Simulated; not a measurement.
Simulated powder pattern, neutron, λ = 1.5401 Å (kinematic, ideal powder, no thermal factors, coherent scattering alone; the 30 strongest lines at most, above 1 %, up to 2θ = 90°):

```tsv
2θ (°)	I/Imax (%)
13.06	96
26.30	1.4
27.92	17
30.94	100
38.73	100
39.91	2.0
49.40	54
49.41	62
51.33	44
54.13	11
56.82	2.2
57.70	4.8
59.44	32
62.00	20
64.48	43
65.30	5.5
69.33	9.9
72.46	35
76.31	49
79.34	6.2
80.84	43
83.10	14
85.32	61
86.09	1.8
89.79	45
```

The pattern belongs to a structure relaxed with PBE in a plane-wave PAW code.

Q: Pick the material that matches.
A) ZrS2, CdI2 type
B) Ni, simple cubic
C) EuS, rock salt
D) BeS, zinc blende

A: A, ZrS2, CdI2 type

Q: Give the lattice parameters.

A: a = 3.685 Å, c = 6.769 Å.

Space group P-3m1 (CdI2 type). Symmetry was held in the PBE relaxation. The run is not spin-polarised. The volume lies over 15 % above that of the usual cell of this phase: another minimum, or an error of the functional. A crystal of weakly bound layers computed without a dispersion correction: the cell and the soft elastic constants depend strongly on that.

Potentials: the later of the program's two PAW sets.
